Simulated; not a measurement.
S (atom) over the lowest of the grid places tried on the rigid (111) face of LaTe, space group Fm-3m (No. 225) (last atom):

```xyz
5
Lattice="4.5869 0.0000 0.0000 -2.2934 3.9723 0.0000 0.0000 0.0000 24.6177" Properties=species:S:1:pos:R:3 pbc="T T T"
La    0.0000    2.6482    8.5000
Te    2.2934    1.3241   10.3726
La    0.0000    0.0000   12.4682
Te    0.0000    2.6482   14.1087
S    -1.1467    4.6344   15.0321
```

All numbers below come from DFT PBE, scalar-relativistic, plane waves, PAW. Plane waves to 420 eV, a k mesh through Γ of 9×9×1 on the computed 5-atom cell and Gaussian smearing (0.10 eV); no spin polarisation. The cell repeats along c with a dipole correction in the vacuum.

Question: How do the energy and the force along the normal change as the adatom is moved up or down?

Answer: 
```tsv
height over the highest slab atom (Å)	E − E_min (eV)	F_z (eV/Å)
0.37	0.848	3.67
0.62	0.241	1.49
0.92	0.000	0.01
1.22	0.251	-1.40
1.62	0.887	-1.79
2.12	1.735	-1.42
2.92	2.470	-0.49
3.92	2.730	-0.11
```

The slab stays rigid and the adatom is held in the plane, where a sideways force can remain, so the lowest energy shown is no adsorption minimum.

The grid of places doesn't hold the threefold sites of this hexagonal cell, which may bind more strongly.

Without spin polarisation the far tail lies too high for an open-shell atom.

Spin-orbit coupling is left out, which matters for the bands of heavy elements. The rocksalt structure is a prototype's; whether LaTe takes it wasn't checked.

Wall times, where recorded: PBE cell relaxation (2 atoms), 16 s; PBE single point (7 runs, 5 atoms), 26 to 39 s each; PBE relaxation (5 atoms), 2.2 min. They ran on 2 threads of Arm Neoverse V1. Launch command: `dft run input.yaml --threads 2 --pin off --max-ram 5632MiB --backend cpu --events-out ev --progress --plain --runs-dir out`. The times give a sense of scale, and aren't a controlled comparison. The hosts were shared, and the program was a development build.
